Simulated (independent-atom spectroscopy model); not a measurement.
La₂Ni₄Ge₃P: electron backscattering and penetration

Material: La₂Ni₄Ge₃P, density 7.442 g/cm³ (from a DFT-relaxed cell). Simulated by single-scattering Monte Carlo in a thick homogeneous target (6000 tracks per energy, so values carry statistical noise): Dirac partial-wave elastic cross sections of free atoms and continuous slowing down by the Joy-Luo formula, without straggling or secondary electrons. Tracks are followed down to 3 % of the beam energy or 100 eV, whichever is larger.

Input settings:

```yaml
task: "sem"
elements: ["La", "Ni", "Ge", "P"]
counts: [2, 4, 3, 1]
density: 7.442   # g/cm^3
beam_energy: [2, 7, 10]   # keV
tilt: 0   # deg
```

Beam tilt 0° from the normal.

```csv
beam (keV),backscatter coefficient,mean exit energy / beam energy,depth holding 99 % of tracks (nm),median deposition depth (nm),radius holding 90 % of exits (nm)
2,0.34,0.70,37,11,17
7,0.33,0.71,230,72,130
10,0.34,0.71,410,120,220
```

Run: 0.77 s of CPU time on 1 thread of Intel(R) Xeon(R) Processor @ 2.60GHz (shared host), peak memory 0.87 GiB.
